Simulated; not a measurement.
Data sheet: AlN (DFT)

AlN:
```
CELL_PARAMETERS angstrom
      0.00000     2.03528     2.03528
      2.03528     0.00000     2.03528
      2.03528     2.03528     0.00000
ATOMIC_POSITIONS crystal
  Al 0.00000 0.00000 0.00000
  N  0.50000 0.50000 0.50000
```

Space group Fm-3m (No. 225), rock salt; conventional cell a = b = c = 4.0706 Å, α = β = γ = 90.00°.

Method: the unnamed program at the PBE level (PAW). Structure relaxed to zero pressure with the same functional. Other levels are named where they apply.

Cell and energy:

```
Property                                                      Result
-----------------------------------------------------  -------------
Volume per atom                                              8.43 Å³
Density                                                   4.04 g/cm³
Formation energy from the elements (no fitted shifts)  -1.19 eV/atom
```

Electronic structure:

```
Property                                                                                          Value
--------------------------------------------  ---------------------------------------------------------
Band gap                                                                             4.44 eV (indirect)
Valence-band maximum                                                                               at Γ
Conduction-band minimum                                                     at X (3 equivalent valleys)
Smallest direct gap on the standard path                                                        5.38 eV
Electron effective mass                                          0.33, 0.33, 0.58 mₑ (principal values)
Hole effective mass, band 1 of 3 at the edge    0.93 along [100], 6.5 along [110], 2.2 along [111] (mₑ)
Hole effective mass, band 2 of 3 at the edge   0.93 along [100], 0.93 along [110], 2.2 along [111] (mₑ)
Hole effective mass, band 3 of 3 at the edge  0.32 along [100], 0.25 along [110], 0.23 along [111] (mₑ)
HSE06 gap on the PBE cell                                                                       5.83 eV
```

Mechanics:

```
Quantity                                                                      Result
--------------------------------------------  --------------------------------------
Bulk modulus (Birch–Murnaghan fit)                                           251 GPa
Pressure derivative B′                                                           4.0
Elastic constants (relaxed ions, GPa)                C11 = 422, C12 = 167, C44 = 305
Mechanical stability                          stable (all eigenvalues of C positive)
Hill bulk and shear moduli                                           252 and 215 GPa
Young's modulus                                                              503 GPa
Poisson's ratio                                                                 0.17
Debye temperature from the elastic constants                                  1180 K
```

Dielectric response:

```
Quantity                                                               Result
--------------------------------------------------------  -------------------
Electronic dielectric constant ε∞ (DFPT)                                 5.19
Static dielectric constant ε0 (ions relaxed, cell fixed)                 19.8
Born charges (a third of the trace)                       Al +2.99, N -2.99 e
```

Phonons:

```
Item                                                                       Value
--------------------------------------------------  ----------------------------
Highest zone-centre frequency (without LO–TO term)                      440 cm⁻¹
Zone-centre stability                                     no imaginary mode at Γ
Dynamical stability on the path                     stable (no imaginary branch)
Zero-point energy                                                  88.2 meV/atom
Vibrational entropy at 300 K                             11.0 J/(K·mol of atoms)
```

Charges:

```
Item                        Result
-------------  -------------------
Bader charges  Al +2.49, N -2.49 e
```

This is a known high-pressure phase of the composition, computed here at zero pressure and temperature. The PBE relaxation kept the symmetry of its start. The references are the lowest solids computed at this level, not always the standard phases (solids in place of the gases).

Potentials: the later of the program's two PAW sets.
